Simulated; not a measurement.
**Question.** Each is relaxed and computed with an electronic-structure code at the PBEsol level (PAW). Which is the only one with a gap?
A) Si2W, P6_222 (Si on 6j, W on 3d)
B) WO3, P4/nmm (W on 2c, O on 2c, O on 4d)
C) Si3W5, I4/mcm (Si on 4a, Si on 8h, W on 16k, W on 4b)
D) WC, P-6m2 (W on 1a, C on 1f)

**Answer.** B, WO3, P4/nmm (W on 2c, O on 2c, O on 4d). WO3: gap 0.57 eV; Si3W5: metal; WC: metal; Si2W: metal. Not the usual ambient phase: Si2W, P6_222 (Si on 6j, W on 3d). Standing as an ambient phase not checked: WO3, P4/nmm (W on 2c, O on 2c, O on 4d); Si3W5, I4/mcm (Si on 4a, Si on 8h, W on 16k, W on 4b). All cells were relaxed under the symmetry of their starts (and spin orders); stability against distortions was not tested throughout. Rows with no word on spin ran without spin polarisation. Spin–orbit coupling is left out wherever it is not named.

Potentials: the later of the program's two PAW sets.
